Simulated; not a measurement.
LaCuO2:
```cif
data_Cu3La3O6
_chemical_formula_sum 'La3 Cu3 O6'
_space_group_name_H-M_alt 'R-3m :H'
_space_group_IT_number 166
_space_group_name_Hall '-R 3 2"'
_cell_length_a 3.86573
_cell_length_b 3.86573
_cell_length_c 17.03345
_cell_angle_alpha 90.000
_cell_angle_beta 90.000
_cell_angle_gamma 120.000
loop_
_atom_site_label
_atom_site_type_symbol
_atom_site_symmetry_multiplicity
_atom_site_Wyckoff_symbol
_atom_site_fract_x
_atom_site_fract_y
_atom_site_fract_z
_atom_site_occupancy
La1 La 3 b 0.00000 0.00000 0.50000 1
Cu1 Cu 3 a 0.00000 0.00000 0.00000 1
O1 O 6 c 0.00000 0.00000 0.10653 1
```
(The calculation used a cell of 4 atoms; values per cell refer to that cell.)

Relaxed at zero pressure with PBE in a plane-wave PAW code.

### Question
The volume is raised by 6 % and shape and atoms relax at that volume. What pressure results, and how do the axes share the change?

### Answer
-5.1 GPa; a 2.2 %, b 2.2 %, c 1.4 %; the energy rises by 18 meV/atom.

### Question
The gap sampled on the k-mesh is 2.49 eV before. And after?

### Answer
2.48 eV.

### Question
Give the new structure.

### Answer

Space group R-3m, hexagonal axes (No. 166); a = b = 3.9521 Å, c = 17.2752 Å, α = β = 90.00°, γ = 120.00°

```tsv
atom	site	symmetry	x	y	z
La	3b	-3m	0.0000	0.0000	0.5000
Cu	3a	-3m	0.0000	0.0000	0.0000
O	6c	3m	0.0000	0.0000	0.1065
```

The phase is kept; no other phase was compared at this pressure.

The first step of the workflow began from a Materials Project structure, measured or hypothetical; the Crystallography Open Database files this formula in space group No. 166, but the cells were not matched. Whether it is the stable phase at ambient conditions was not checked. Symmetry was held in the PBE relaxation; its stability against distortions is not shown here. No spin polarisation was allowed. No Hubbard U is applied. Scalar-relativistic: spin–orbit coupling is off unless named, which matters more the heavier the elements.

Potentials: the later of the program's two PAW sets.
